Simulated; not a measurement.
HfAs4Si2:
```
CELL_PARAMETERS angstrom
      3.77769     0.00000     0.00000
     -1.88885     3.27158     0.00000
      0.00000     0.00000    46.00000
ATOMIC_POSITIONS crystal
  As 0.33333 0.66667 0.39254
  Si 0.66667 0.33333 0.41543
  As 0.66667 0.33333 0.46610
  Hf 0.00000 0.00000 0.50000
  As 0.33333 0.66667 0.53390
  Si 0.33333 0.66667 0.58457
  As 0.66667 0.33333 0.60746
```
Free-standing layer in the xy plane with vacuum along z and no interaction between images.

Relaxed with PBE. Special points in fractions of this cell's reciprocal vectors: Γ (0.000, 0.000, 0.000); M (0.500, 0.000, 0.000); K (0.333, 0.333, 0.000).

Q: List the band energies nearest the Fermi level at these points for PBE with spin–orbit coupling (plane waves, PAW).

A: In eV from the Fermi level; about four levels below and three above (degenerate sets whole), none deeper than 8.9 eV; points with the same levels are listed once.

```json
[
 {"k": "Γ", "below": "-1.48 -1.48 -1.37 -1.37", "above": "0.35 0.35 0.62 0.62"},
 {"k": "M", "below": "-0.49 -0.49 -0.31 -0.31", "above": "0.83 0.83 1.04 1.04"},
 {"k": "K", "below": "-1.86 -1.86 -1.86 -1.86", "above": "1.30 1.30 1.49 1.49"}
]
```

Space group P-3m1 (MA2Z4 (octahedral core, outer Z over the far inner Z)-type). The layer was typed in or built on a layer type; whether it exists free-standing was not checked. The PBE relaxation kept the symmetry of its start; whether a distortion lowers the energy is not shown. The run is not spin-polarised. It gives a metal: the levels at Γ, M and K leave the Fermi level free, but bands cross it elsewhere in the zone, so they don't show a band gap.

Potentials: the later of the program's two PAW sets.
